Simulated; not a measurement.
ZnO (rock salt, space group No. 225), DFT-PBE with PAW potentials, all energies at zero smearing, with the estimated change up to a 700 eV cutoff added, with one set of potentials and settings (totals compare only within such a set). Cell of 2 atoms (1 O, 1 Zn): -3886.552 eV.

```tsv
element	reference phase	E (eV/atom)
O	C2/m, 4 atoms in the cell, spin-polarised	-565.0000
Zn	C2/m, 3 atoms in the cell	-3319.0295
```

Formation energy per atom, worked out: (-3886.552 − 1×(-565.0000) − 1×(-3319.0295))/2 = -1.261 eV/atom (-122 kJ per mol of atoms), at 0 K, without zero-point energy or fitted corrections.

Space group Fm-3m (rock salt). This is a known high-pressure phase of the composition, computed here at zero pressure and temperature. Symmetry was held in the PBE relaxation; phonons on a q-mesh show no instability. The volume moved by 21 % from the start of the relaxation. The references are the lowest solids computed at this level, not always the standard phases (solids in place of the gases).

Potentials: the later of the program's two PAW sets.
